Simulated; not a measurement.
FeS$_{2}$:
```yaml
crystal:
  lattice:
    - [4.43087, 0.00000, 0.00000]
    - [0.00000, 5.40053, 0.00000]
    - [0.00000, 0.00000, 3.37926]
  atoms:
    - { symbol: Fe, position: [0.00000, 0.00000, 0.00000] }
    - { symbol: Fe, position: [0.50000, 0.50000, 0.50000] }
    - { symbol: S, position: [0.20095, 0.37783, 0.00000] }
    - { symbol: S, position: [0.70095, 0.12217, 0.50000] }
    - { symbol: S, position: [0.29905, 0.87783, 0.50000] }
    - { symbol: S, position: [0.79905, 0.62217, 0.00000] }
```

Cartesian axes are those of the cell as given.

Problem. Give the high-frequency dielectric tensor and the Born effective charge tensors of the independent atoms from DFPT, DFT-r²SCAN with PAW potentials.

Solution. 
ε∞:
```
16.6  0.00  0.00
0.00  15.5  0.00
0.00  0.00  13.8
```
Z* of atom 1 (Fe), rows: field, columns: displacement, in e:
```
-3.51  -0.52   0.00
-0.64  -4.09   0.00
 0.00   0.00  -2.74
```
Z* of atom 3 (S), rows: field, columns: displacement, in e:
```
 1.75  -0.35   0.00
-0.40   2.05   0.00
 0.00   0.00   1.37
```

Static charges for comparison (Bader): Fe1 +0.80, S3 -0.40 e. Born charges measure polarisation by displacement and can exceed these by far.

Space group Pnnm. The r²SCAN relaxation kept the symmetry of its start. The workflow began spin-polarised and lost its moments.

Potentials: the later of the program's two PAW sets.
